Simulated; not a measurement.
## Molecular dynamics of CsTh2Te6

Computed with an electronic-structure code (plane waves, PAW, 420 eV cutoff): PBEsol, scalar-relativistic, no spin polarisation, Γ-centred 3×3×3 mesh, 0.05 eV Gaussian smearing. The datasets are the program's generated set soft_2.

The chain of runs began from a structure of the Materials Project database, expanded in volume; all values here are this work's own. Such entries can be computed or ordered models and not known phases.

A 1×1×1 supercell of the relaxed crystal (9 atoms) starts from its ideal positions with Maxwell–Boltzmann velocities for 900 K; NVT with a Langevin thermostat, time step 1.5 fs.

```xyz
9
Lattice="6.080 0.000 0.000 0.000 2.198 12.509 0.000 -2.198 12.509" Properties=species:S:1:pos:R:3 pbc="T T T"
Cs    0.000    0.000   12.438
Te    6.080    0.000    6.849
Te    3.040    0.000   18.170
Te    4.557    0.000    2.813
Te    4.553    0.000   22.199
Te    1.523    0.000    2.813
Te    1.527    0.000   22.199
Th    0.000    0.000   17.083
Th    3.040    0.000    7.936
```

Question: How do temperature, potential energy and pressure develop over the first steps?

Answer: Kinetic energy flows into the lattice: the temperature goes from 800 K to a minimum of 512 K at 25.5 fs and stands at 689 K after 60 fs, with the potential energy 53 meV/atom over the start. Starting from the bottom of their wells, the modes swing together and trade kinetic for potential energy, and the thermostat adds or takes energy besides: kinetic plus potential energy has changed by 39 meV/atom at the last step. On so few atoms its random kicks make the temperature jump from step to step. The run is far too short for thermal averages. The temperature counts 3N degrees of freedom, and the pressure holds the kinetic part.

```tsv
t (fs)	T (K)	E_pot − E_pot(0) (meV/atom)	P (GPa)	rms shift (Å)
0.0	800	0.0	0.37	0.000
3.0	778	0.4	0.33	0.010
6.0	748	1.4	0.30	0.021
9.0	749	3.0	0.28	0.031
12.0	723	4.9	0.27	0.041
15.0	718	7.3	0.26	0.051
18.0	588	9.8	0.21	0.060
21.0	525	12.2	0.20	0.068
24.0	618	14.7	0.25	0.077
27.0	528	17.0	0.24	0.084
30.0	586	19.2	0.29	0.091
33.0	670	21.6	0.35	0.100
36.0	640	24.4	0.36	0.107
39.0	725	27.3	0.43	0.115
42.0	759	30.4	0.49	0.124
45.0	664	33.6	0.50	0.132
48.0	676	37.0	0.55	0.140
51.0	669	40.6	0.58	0.148
54.0	655	44.5	0.62	0.155
57.0	577	48.7	0.64	0.163
60.0	689	53.4	0.74	0.171
```

Question: At t = 30.0 fs the atoms stand as follows. Give the forces (eV/Å).
```xyz
9
Lattice="6.080 0.000 0.000 0.000 2.198 12.509 0.000 -2.198 12.509" Properties=species:S:1:pos:R:3 pbc="T T T"
Cs    0.067    0.075   12.491
Te    6.079    0.023    6.912
Te    3.027    0.081   18.172
Te    4.547   -0.048    2.912
Te    4.592   -0.013   22.221
Te    1.588   -0.018    2.710
Te    1.543    0.045   22.178
Th   -0.015   -0.107   17.044
Th    2.968   -0.009    7.926
```

Answer: 
```
atom     Fx     Fy     Fz
 Cs1  -0.05  -0.08  -0.13
 Te2  -0.29  -0.17  -0.51
 Te3  -0.02  -0.36  -0.03
 Te4   0.08  -0.11  -0.27
 Te5  -0.42   0.06  -0.14
 Te6  -0.41  -0.08   0.33
 Te7  -0.03  -0.14   0.18
 Th8   0.41   0.56   0.39
 Th9   0.73   0.32   0.18
```

It took about 60 core-minutes on a shared host.

Scalar-relativistic only: spin–orbit splittings of the heavy atoms' levels are missing. The cell is a metal with an odd number of electrons, and spin polarisation wasn't tried. The k-mesh is coarse, so small energy differences aren't converged.
